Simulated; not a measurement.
One crystal and one scan (scan of one atom of the cell) at two levels, PBEsol (plane waves to 420 eV, PAW, scalar-relativistic) and r2SCAN (plane waves to 500 eV, PAW, scalar-relativistic), each from its own relaxed cell and on its own mesh. The cell shown is that of PBEsol.

HgSe (zinc blende)

```
CELL_PARAMETERS angstrom
      0.00000     3.06666     3.06666
      3.06666     0.00000     3.06666
      3.06666     3.06666     0.00000
ATOMIC_POSITIONS crystal
  Se 0.25000 0.25000 0.25000
  Hg 0.00000 0.00000 0.00000
```

Scan: atom 2 (Hg, nearest neighbour Se at 2.656 Å; its periodic images, 4.3 Å or more away, move with it) is displaced along Cartesian x, direction (1.000, 0.000, 0.000) in Cartesian axes, by s. The other atoms stay.

E stands for the smeared free energy. HgSe was relaxed with its symmetry unable to fall. Spin-orbit coupling is left out, though Hg is heavy. With partly filled bands, energies and forces of such displacements shift with the k mesh and the smearing. Percentages come from the unrounded values.

Results of PBEsol:

* **Lattice constant a (Å)**: 6.133
* **Force constant k = d²E/ds² at s = 0 (finite differences) (eV/Å²)**: 3.18
* **Zone-centre optical wavenumber from k (cm⁻¹)**: 124
* **Shape of the curve**: a single well with its minimum at or next to zero displacement

**Question.** Estimate the r2SCAN values.

**Answer.** 
```tsv
quantity	r2SCAN	PBEsol − r2SCAN
Lattice constant a (Å)	6.183	-0.050 (-0.8 %)
Force constant k = d²E/ds² at s = 0 (finite differences) (eV/Å²)	2.79	+0.39 (+14 %)
Zone-centre optical wavenumber from k (cm⁻¹)	116	+8 (+7 %)
```

PBEsol gives the higher value for: force constant k = d²E/ds² at s = 0; zone-centre optical wavenumber from k. PBEsol gives the lower value for: lattice constant a. (PBEsol) At this level the bands of HgSe touch or barely overlap. (r2SCAN) At this level the bands of HgSe touch or barely overlap. Both give the same shape of the curve: a single well with its minimum at or next to zero displacement. Neither level is exact: the differences show how much the result hangs on the functional.

(For displaced atoms, the force is minus the slope of the energy, and its curvature is a force constant, which sets phonon frequencies.)
